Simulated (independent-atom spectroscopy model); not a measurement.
Calculated for a thin film: kinematic factor at the mean atomic weight, Rutherford cross section in the laboratory frame with L'Ecuyer screening, area = atoms × cross section. Energy loss, isotope splitting and nuclear resonances are left out, resolution is ideal, and atoms about as light as the ion give no peak. Conditions: 2 MeV ⁷Li ions, scattering angle 160°.

Question: Every element of the compound shows at least one peak. Which elements are present, and in what ratio?

```
energy (keV)  relative intensity
         918                 5.6
        1421               100.0
        1465                73.8
```

In this model the signal per atom, relative to the largest, is 0.189 for the peak at 918, 0.847 for the peak at 1421, 1.00 for the peak at 1465.

Answer: Sr₅Br₈Cl₂. Assignments: 918 Cl, 1421 Br, 1465 Sr. Intensity over signal per atom gives Cl 5.6/0.189 ≈ 30, Br 100.0/0.847 ≈ 120, Sr 73.8/1.00 ≈ 74, in the ratio 2 : 8 : 5.
